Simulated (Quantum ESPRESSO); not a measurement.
## Electric field gradients in K$_{3}$Na(SeO$_{4}$)$_{2}$

```
CELL_PARAMETERS angstrom
      5.81410     0.00000     0.00000
     -2.90705     5.03516     0.00000
      0.00000     0.00000     7.45643
ATOMIC_POSITIONS crystal
  K  0.00000 0.00000 0.50000
  K  0.66667 0.33333 0.16124
  K  0.33333 0.66667 0.83876
  Na 0.00000 0.00000 0.00000
  Se 0.66667 0.33333 0.72144
  Se 0.33333 0.66667 0.27856
  O  0.35933 0.17966 0.80236
  O  0.64067 0.82034 0.19764
  O  0.82034 0.17966 0.80236
  O  0.17967 0.82034 0.19764
  O  0.82033 0.64067 0.80236
  O  0.17966 0.35933 0.19764
  O  0.33333 0.66667 0.49787
  O  0.66667 0.33333 0.50213
```
The cell comes from the Materials Project (a computed structure). It is K3Na(SeO4)2 in P-3m1; whether this form has been observed was not checked. Stability against distortions was not tested. Forces on the atoms reach 1.02 eV/Å at this level.

Convention: |Vzz| is the largest principal value, η_Q = (Vxx − Vyy)/Vzz, |C_Q| = |eQVzz/h|. Cores are frozen. Against all-electron runs on small test molecules, this scheme's |Vzz| missed by +10 % on K, −2 to +6 % on O. Na, Se had no test against all-electron runs.

Quadrupole moments taken as inputs (sizes, barn, from the tables of PySCF and pymatgen): ³⁹K 0.0585, ²³Na 0.104, ¹⁷O 0.0256.

Task: What do the calculations give at each independent site (field gradients by the PAW reconstruction of the field gradient on a scalar-relativistic PBE ground state (a modified build of Quantum ESPRESSO, JTH datasets), 30 Ha, k-mesh 5×5×3 through Γ)?

Result: 
```json
[
 {"site": "K1 (atom 1)", "site symmetry": "-3m", "Vzz (a.u.)": "-0.184", "η_Q": "0.00", "∣C_Q∣ (MHz)": "2.53 (³⁹K)"},
 {"site": "K2 (atoms 2, 3)", "site symmetry": "3m", "Vzz (a.u.)": "under 0.02", "η_Q": "–", "∣C_Q∣ (MHz)": "under 0.27 (³⁹K)"},
 {"site": "Na (atom 4)", "site symmetry": "-3m", "Vzz (a.u.)": "-0.025", "η_Q": "0.00", "∣C_Q∣ (MHz)": "0.61 (²³Na)"},
 {"site": "Se (atoms 5, 6)", "site symmetry": "3m", "Vzz (a.u.)": "-0.245", "η_Q": "0.00", "∣C_Q∣ (MHz)": "–"},
 {"site": "O1 (atoms 7, 8, 9, 10, 11, 12)", "site symmetry": "m", "Vzz (a.u.)": "1.738", "η_Q": "0.00", "∣C_Q∣ (MHz)": "10.5 (¹⁷O)"},
 {"site": "O2 (atoms 13, 14)", "site symmetry": "3m", "Vzz (a.u.)": "1.834", "η_Q": "0.00", "∣C_Q∣ (MHz)": "11.0 (¹⁷O)"}
]
```
